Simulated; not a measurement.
FeCo (CsCl type)

```xyz
2
Lattice="2.8387 0.0000 0.0000 0.0000 2.8387 0.0000 0.0000 0.0000 2.8387" Properties=species:S:1:pos:R:3 pbc="T T T"
Fe     0.0000     0.0000     0.0000
Co     1.4193     1.4193     1.4193
```

Equation-of-state scan: isotropic scaling of the cell above, V₀ being its volume. Symmetry pins the atoms to their sites.

These are r2SCAN (plane waves to 500 eV, PAW, scalar-relativistic) values and carry that method's errors. k mesh 16×16×16 (Γ-centred), Fermi-Dirac smearing 0.05 eV. Energies are smeared free energies. FeCo was relaxed with its symmetry unable to fall. Relaxed FeCo ends ferromagnetic. The magnetic order is the one the run started from; other orders were not tried. ΔE is measured from the relaxed starting cell. The last digit holds for this mesh only.

```csv
V (Å³/atom),ΔE (meV/atom)
10.294,85.5
10.484,57.5
10.675,35.6
10.865,19.5
11.056,8.4
11.247,2.0
11.437,0.0
11.628,1.9
11.818,7.5
12.009,16.4
12.200,28.3
12.390,43.0
12.581,60.2
```

Problem. What is the fitted pressure derivative B₀′?

Solution. 4.3.

Problem. What bulk modulus B₀ follows from a third-order Birch-Murnaghan fit?

Solution. 199 GPa.

(A scan under strain: stresses follow from slopes of the energy per volume, elastic moduli from its curvatures.)
